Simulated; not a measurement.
## Calculated with an electronic-structure code: KAuF₄, vacancy hop by nudged elastic band

Run with:

```bash
dft run input.yaml --threads 4 --pin off --max-ram 8192MiB --backend cpu --events-out ev --progress --plain --runs-dir out
```

Input:

```yaml
crystal:
  lattice:
    - [-2.95908122, 2.95908122, 5.62176032]
    - [2.95908122, -2.95908122, 5.62176032]
    - [5.91816244, 5.91816244, -11.24352064]
  atoms:
    - { symbol: F, position: [0.78319203, 0.282624, 0.41518828] }
    - { symbol: F, position: [0.29312904, 0.45775355, 0.25502657] }
    - { symbol: F, position: [0.45191783, 0.95406699, 0.082635] }
    - { symbol: F, position: [0.95123564, 0.78238352, 0.24754087] }
    - { symbol: F, position: [0.71286973, 0.54234905, 0.24792161] }
    - { symbol: F, position: [0.04274583, 0.20995657, 0.24554166] }
    - { symbol: F, position: [0.54679162, 0.04929779, 0.41803076] }
    - { symbol: K, position: [0.24345734, 0.24421388, -0.00437609] }
    - { symbol: K, position: [0.74678575, 0.74870676, 8.884e-05] }
    - { symbol: Au, position: [0.50775384, 0.00650629, 0.25449532] }
    - { symbol: Au, position: [0.00321188, 0.49588815, 0.25059667] }
    - { symbol: F, position: [0.78751264, 0.28021157, 0.91843421] }
    - { symbol: F, position: [0.28811471, 0.45196047, 0.75358096] }
    - { symbol: F, position: [0.45405343, 0.95019709, 0.58448673] }
    - { symbol: F, position: [0.95001119, 0.77978539, 0.74558403] }
    - { symbol: F, position: [0.7122854, 0.54563137, 0.74627747] }
    - { symbol: F, position: [0.21725837, 0.71425744, 0.58403481] }
    - { symbol: F, position: [0.05341726, 0.21532433, 0.75195651] }
    - { symbol: F, position: [0.55422399, 0.04786706, 0.91858415] }
    - { symbol: K, position: [0.24420441, 0.25280018, 0.49700295] }
    - { symbol: K, position: [0.75633655, 0.75314441, 0.50325111] }
    - { symbol: Au, position: [0.49966036, -0.00135395, 0.75134251] }
    - { symbol: Au, position: [0.00023592, 0.49463746, 0.74950391] }
kpoints:
  mp_grid: { grid: [3, 3, 2] }
magnetization:
  spin_polarized: false
scf:
  occupations: { method: cold, width: 0.15 }
hamiltonian:
  pseudopotentials: { kind: paw }
  xc: lda
basis:
  ecutwfc: 420
neb:
  images: 3
  relax_end_points: true
  climbing: true
  f_tol: 0.05
  max_iterations: 40
  order_check: false
  final_atoms:
    - { symbol: F, position: [0.78319203, 0.282624, 0.41518828] }
    - { symbol: F, position: [0.29312904, 0.45775355, 0.25502657] }
    - { symbol: F, position: [0.45191783, 0.95406699, 0.082635] }
    - { symbol: F, position: [0.95123564, 0.78238352, 0.24754087] }
    - { symbol: F, position: [0.71286973, 0.54234905, 0.24792161] }
    - { symbol: F, position: [0.04274583, 0.20995657, 0.24554166] }
    - { symbol: F, position: [0.54679162, 0.04929779, 0.41803076] }
    - { symbol: K, position: [0.24345734, 0.24421388, -0.00437609] }
    - { symbol: K, position: [0.74678575, 0.74870676, 8.884e-05] }
    - { symbol: Au, position: [0.50775384, 0.00650629, 0.25449532] }
    - { symbol: Au, position: [0.00321188, 0.49588815, 0.25059667] }
    - { symbol: F, position: [0.78751264, 0.28021157, 0.91843421] }
    - { symbol: F, position: [0.28811471, 0.45196047, 0.75358096] }
    - { symbol: F, position: [0.45405343, 0.95019709, 0.58448673] }
    - { symbol: F, position: [0.95001119, 0.77978539, 0.74558403] }
    - { symbol: F, position: [1.21596451, 0.71260795, 1.08125836] }
    - { symbol: F, position: [0.21725837, 0.71425744, 0.58403481] }
    - { symbol: F, position: [0.05341726, 0.21532433, 0.75195651] }
    - { symbol: F, position: [0.55422399, 0.04786706, 0.91858415] }
    - { symbol: K, position: [0.24420441, 0.25280018, 0.49700295] }
    - { symbol: K, position: [0.75633655, 0.75314441, 0.50325111] }
    - { symbol: Au, position: [0.49966036, -0.00135395, 0.75134251] }
    - { symbol: Au, position: [0.00023592, 0.49463746, 0.74950391] }
```

Origin of the cell: a database entry, scaled a little.

The cell is 1×1×2 cells of KAuF4 with one F taken out; atom 16 (F) hops into the empty site, 3.14 Å away before the end points are relaxed. All atoms were shaken by about 0.02 Å first.

Output (shortened):

```
Warning: neb: disabling space-group detection — the band's intermediate images generally break the endpoint symmetry, so no spatial operation reduces the k-mesh or symmetrises the density, ex […]
Pseudopotentials: kind: paw
Pseudopotential: F, paw, valence charge 7, recommended cutoff 420 eV (normal), F.paw
Pseudopotential: K, paw, valence charge 9, recommended cutoff 420 eV (normal), K.paw
Pseudopotential: Au, paw, valence charge 19, recommended cutoff 420 eV (normal), Au.paw
Functional definition: SPW92
  exchange = slater_x
  correlation = pw_c
parallel-image band execution: 3 concurrent image workers
NEB image 0
Crystal: 23 atoms, lattice volume = 393.800 Å³
Basis set: ecut = 420 eV, 7685 PW (Γ)
Bands: 132, of which v1, the nominal top of the filled ones, is band 109 counted from 1 (108 counted from 0)
Symmetry: 1 space group operations
[… 10 lines left out …]
Initial density: superposition of atomic densities (neutral atoms: chi_scale 0, normalization atom), corrected by the library's trained network
Functional: x = slater, c = lda
SCF iter   1: F=—  HF=-69347.867465 eV  Δρ=1.79e-2  dr2=1.06e0  defer=99
SCF iter   2: F=—  HF=-69348.003002 eV  S|Δr|=    0.00e0  Δρ=2.53e-2  dr2=1.61e0  defer=180
SCF iter   3: F=—  HF=-69347.586703 eV  S|Δr|=    0.00e0  Δρ=6.91e-3  dr2=2.14e-1  defer=174
[… 27 lines left out …]
SCF iter  31: F=—  HF=-69347.517312 eV  S|Δr|=    0.00e0  Δρ=7.58e-6  dr2=2.06e-7  defer=145
SCF iter  32: F=—  HF=-69347.517312 eV  S|Δr|=    0.00e0  Δρ=6.10e-6  dr2=1.24e-7  defer=145
SCF iter  33: F=-69347.517312 eV  HF=-69347.517312 eV  S|Δr|=    0.00e0  Δρ=4.76e-6  dr2=7.38e-8
NEB iter   1: max|band force component| = 1.756e0 eV/Å  barrier→ = 1.4035 eV  barrier← = 1.4323 eV  Δτ_max = 0.2000 Å  (155 SCF iters)
NEB iter   2: max|band force component| = 9.924e-1 eV/Å  barrier→ = 0.8179 eV  barrier← = 0.8467 eV  Δτ_max = 0.2000 Å  (71 SCF iters)
NEB iter   3: max|band force component| = 1.328e0 eV/Å  barrier→ = 0.6065 eV  barrier← = 0.6353 eV  Δτ_max = 0.1010 Å  (75 SCF iters)
NEB iter   4: max|band force component| = 3.907e-1 eV/Å  barrier→ = 0.4405 eV  barrier← = 0.4692 eV  CI = image 2  Δτ_max = 0.1944 Å  (62 SCF iters)
NEB iter   5: max|band force component| = 2.776e-1 eV/Å  barrier→ = 0.4680 eV  barrier← = 0.4968 eV  CI = image 2  Δτ_max = 0.1353 Å  (70 SCF iters)
NEB iter   6: max|band force component| = 2.338e-1 eV/Å  barrier→ = 0.4365 eV  barrier← = 0.4653 eV  CI = image 2  Δτ_max = 0.0717 Å  (64 SCF iters)
NEB iter   7: max|band force component| = 8.688e-2 eV/Å  barrier→ = 0.4274 eV  barrier← = 0.4562 eV  CI = image 2  Δτ_max = 0.0893 Å  (54 SCF iters)
NEB iter   8: max|band force component| = 7.423e-2 eV/Å  barrier→ = 0.4183 eV  barrier← = 0.4471 eV  CI = image 2  Δτ_max = 0.2000 Å  (64 SCF iters)
NEB iter   9: max|band force component| = 6.145e-2 eV/Å  barrier→ = 0.4064 eV  barrier← = 0.4352 eV  CI = image 2  Δτ_max = 0.1015 Å  (65 SCF iters)
NEB iter  10: max|band force component| = 5.179e-2 eV/Å  barrier→ = 0.3988 eV  barrier← = 0.4276 eV  CI = image 2  Δτ_max = 0.1014 Å  (58 SCF iters)
NEB iter  11: max|band force component| = 5.062e-2 eV/Å  barrier→ = 0.3925 eV  barrier← = 0.4213 eV  CI = image 2  Δτ_max = 0.2000 Å  (55 SCF iters)
NEB iter  12: max|band force component| = 5.931e-2 eV/Å  barrier→ = 0.3833 eV  barrier← = 0.4120 eV  CI = image 2  Δτ_max = 0.1001 Å  (63 SCF iters)
NEB iter  13: max|band force component| = 3.565e-2 eV/Å  barrier→ = 0.3803 eV  barrier← = 0.4091 eV  CI = image 2  Δτ_max = 0.1096 Å  (52 SCF iters)
NEB iter  14: max|band force component| = 2.833e-1 eV/Å  barrier→ = 0.3798 eV  barrier← = 0.4086 eV  CI = image 2  Δτ_max = 0.0587 Å  (23 SCF iters)
NEB iter  15: max|band force component| = 4.317e-2 eV/Å  barrier→ = 0.3794 eV  barrier← = 0.4082 eV  CI = image 2  Δτ_max = 0.0000 Å  (59 SCF iters)
--- NEB band (5 images, 15 band iterations, 990 SCF iterations, 244 more in tests of the images' electronic states and relaxations of end points) ---
  forward barrier  = 0.379387 eV
  backward barrier = 0.408178 eV
  lagrangian_above_aufbau_ev (what the smearing adds, to first order; not taken off the barriers): saddle image -0.038656 eV, end points -0.046194 and -0.028107 eV
  climbing image's point = of an order that was not read
  energies are F+E_penalty+E_count in eV, relative to image 0
  image     s (Å)  Δ vs image 0  max|band force component| (eV/Å)
      0    0.0000      0.000000                                 —
      1    1.4533      0.235735                          1.722e-2
  *   2    2.9066      0.379387                          4.317e-2
      3    4.2465      0.149945                          2.216e-2
      4    5.5863     -0.028791                                 —
```

The converged band:

| image | path over all atoms (Å) | ΔF (eV) | F x | y | z (Å) |
| --- | --- | --- | --- | --- | --- |
| 0 | 0.00 | 0.000 | 3.99 | 5.02 | -1.37 |
| 1 | 1.45 | 0.236 | 4.22 | 5.61 | -1.19 |
| 2 | 2.91 | 0.379 | 4.64 | 6.53 | -0.94 |
| 3 | 4.25 | 0.150 | 4.86 | 7.39 | -1.10 |
| 4 | 5.59 | -0.029 | 4.99 | 7.87 | -1.40 |

Highest image (2), forces in eV/Å:

```xyz
23
Lattice="-2.959 2.959 5.622 2.959 -2.959 5.622 5.918 5.918 -11.244" Properties=species:S:1:pos:R:3:forces:R:3 pbc="T T T" image=2
F     1.106    4.143    0.943   -0.003   -0.005   -0.006
F     1.894    0.822    1.235   -0.001    0.000    0.006
F     2.224   -0.902    7.187   -0.007   -0.004   -0.013
F     0.878    1.849    6.778    0.002   -0.003    0.005
F     0.919    1.994    4.123   -0.001   -0.002    0.002
F     1.903    0.929   -1.431   -0.002   -0.001    0.002
F     0.531    3.478   -1.884    0.003    0.006   -0.007
K     0.060   -0.028    2.831   -0.001    0.017   -0.005
K     0.056   -0.019    8.283    0.015   -0.008   -0.004
Au   -0.043    2.774   -0.145    0.003    0.000    0.027
Au    2.874   -0.084   -0.132    0.000    0.004   -0.019
F     3.853    6.830   -4.275    0.000    0.003    0.004
F     4.950    3.624   -3.802   -0.012    0.004    0.004
F     4.894    1.961    1.340   -0.003   -0.001    0.006
F     4.089    4.921    1.276    0.005   -0.003   -0.001
F     4.643    6.530   -0.939    0.023    0.005   -0.029
F     4.851    1.985   -1.359    0.002    0.004    0.003
F     5.429    4.980   -6.054   -0.005   -0.001   -0.011
F     3.791    6.894   -6.998   -0.007   -0.002    0.005
K     2.768    2.725   -3.020    0.003   -0.014    0.003
K     2.724    2.919    2.532   -0.017   -0.001   -0.002
Au    2.868    5.903   -5.638    0.008    0.000   -0.013
Au    6.233    3.475   -5.205   -0.004    0.002    0.044
```

Barrier of this path: 0.38 eV forwards, 0.41 eV backwards, after 15 band iterations.

Caveats: no moments, though an odd count or open d shells may carry them; no spin-orbit coupling, though heavy elements are present; the highest image isn't shown to be the top of the path; the k mesh is coarse if the cell is a metal; a small cell with a neutral vacancy and no spin, whose shape can make like sites unlike; the cell is held at a rescaled volume, and strain moves barriers; the hop was drawn among near neighbours and need not be the easiest path; few images and a loose tolerance, and neither the top nor the ends were tested for their order.

The run took 14 min on 4 threads of Intel(R) Xeon(R) 6975P-C (Granite Rapids) (shared host), peak memory 2.8 GiB, from the program's own first density.
